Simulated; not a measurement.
**Computed properties of YAs**

YAs:
```xyz
2
Lattice="0.0000 2.9126 2.9126 2.9126 0.0000 2.9126 2.9126 2.9126 0.0000" Properties=species:S:1:pos:R:3 pbc="T T T"
Y      0.0000     0.0000     0.0000
As     2.9126     2.9126     2.9126
```

Space group Fm-3m (No. 225), rock salt; conventional cell a = b = c = 5.825 Å, α = β = γ = 90.00°.

Method: PBE (plane waves, PAW). Structure relaxed to zero pressure with the same functional. Other levels are named where they apply.

**Cell and energy**

```json
{
 "volume_per_atom": "24.71 Å³",
 "density": "5.51 g/cm³",
 "Formation energy from the elements (no fitted shifts)": "-152 kJ/mol of atoms"
}
```

**Electronic structure**

```json
{
 "electronic_character": "metallic (no gap)",
 "Density of states at the Fermi level": "0.10 states/eV per atom (mean over ±0.08 eV)"
}
```

The workflow started from a Materials Project entry (that database holds measured and hypothetical structures alike); the Crystallography Open Database files this formula in space group No. 225, but the cells were not matched. Whether it is the stable phase at ambient conditions was not checked. Symmetry was held in the PBE relaxation; its stability against distortions is not shown here. The run is not spin-polarised. The references are the lowest solids computed at this level, not always the standard phases. Spin–orbit coupling is left out wherever it is not named.

Potentials: the later of the program's two PAW sets.
